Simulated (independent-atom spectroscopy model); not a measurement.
# Angle-resolved photoemission from 6.9 nm ZrN on Si

Model calculation of the angle-resolved photoelectron peak ratio of a uniform film on a substrate, with effective attenuation lengths from TPP-2M inelastic mean free paths (nominal band gaps) corrected for elastic scattering by the single-scattering albedo, Dirac-Hartree-Slater cross sections, magic-angle geometry in the dipole approximation. Angles are from the surface normal. Film ZrN (6.56 g/cm³) on Si (2.33 g/cm³), photon energy 1486.7 eV, peaks Zr 3p3/2 (film) and Si 2s (substrate).

Attenuation lengths: 1.71 nm for the film peak in the film, 1.93 nm for the substrate peak in the film and 2.75 nm in the substrate.

The ratio is R = R∞·[1 − exp(−d/(L_f cos θ))]/exp(−d/(L_s cos θ)), with L_f and L_s the first two lengths and R∞ = 2.509 the ratio of the bulk signals, which holds the third.

| emission angle (°) | film/substrate ratio |
| --- | --- |
| 0 | 88.1 |
| 10 | 93.2 |
| 20 | 111 |
| 30 | 154 |
| 40 | 266 |
